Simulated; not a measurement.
In PBE in a plane-wave PAW code, Te$_{2}$Pd in the trigonal phase (P-3m1; Te on 2d, Pd on 1a) relaxes to a = 4.104 Å, c = 5.202 Å. Te has 3 nearest neighbours from 2.74 Å (trigonal pyramidal); Pd has 6 nearest neighbours from 2.74 Å (octahedral). Against the elements it lies at -32 kJ/mol of atoms, with no fitted shifts.

Electronic character: metallic (no gap).

The workflow started from a Materials Project entry (that database holds measured and hypothetical structures alike); the Crystallography Open Database files this formula in space group No. 164, but the cells were not matched. Its standing as an ambient phase is unchecked. The PBE relaxation kept the symmetry of its start; its stability against distortions is not shown here. The run is not spin-polarised. The references are the lowest solids computed at this level, not always the standard phases. Scalar-relativistic: spin–orbit coupling is off unless named, which matters more the heavier the elements.

Potentials: the later of the program's two PAW sets.
